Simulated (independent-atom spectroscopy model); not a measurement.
## X-ray reflectivity of Ag / MgO

Model calculation of the specular X-ray reflectivity by Parratt recursion with Névot-Croce roughness and Henke factors; no beam divergence or background; θ is the grazing angle of incidence, not 2θ. Photon energy 10000 eV; layers from the top.

```
layer  density (g/cm³)  thickness (nm)  roughness of its top (nm)
   Ag             9.77            1.67                       0.29
  MgO             3.58       substrate                       0.56
```

(θ (°), log₁₀ R): (0.100, -0.02), (0.150, -0.03), (0.200, -0.05), (0.250, -0.68), (0.300, -1.05), (0.350, -1.28), (0.400, -1.46), (0.450, -1.62), (0.500, -1.76), (0.550, -1.88), (0.600, -2.00), (0.650, -2.11), (0.700, -2.22), (0.750, -2.33), (0.800, -2.43), (0.850, -2.53), (0.900, -2.63), (0.950, -2.73), (1.000, -2.83), (1.050, -2.94), (1.100, -3.04), (1.150, -3.14), (1.200, -3.25), (1.250, -3.35), (1.300, -3.46), (1.350, -3.57), (1.400, -3.67), (1.450, -3.78), (1.500, -3.89), (1.550, -4.00), (1.600, -4.10), (1.650, -4.21), (1.700, -4.31), (1.750, -4.41), (1.800, -4.50), (1.850, -4.59), (1.900, -4.68), (1.950, -4.76), (2.000, -4.83), (2.050, -4.90), (2.100, -4.96), (2.150, -5.02), (2.200, -5.07), (2.250, -5.13), (2.300, -5.18), (2.350, -5.23), (2.400, -5.29), (2.450, -5.34), (2.500, -5.39), (2.550, -5.45)

The reflectivity stays below one half from 0.25° on. Away from its ends the grid shows no minima deeper than 0.02 in log₁₀ R, and log₁₀ R is -5.4 at 2.55°.
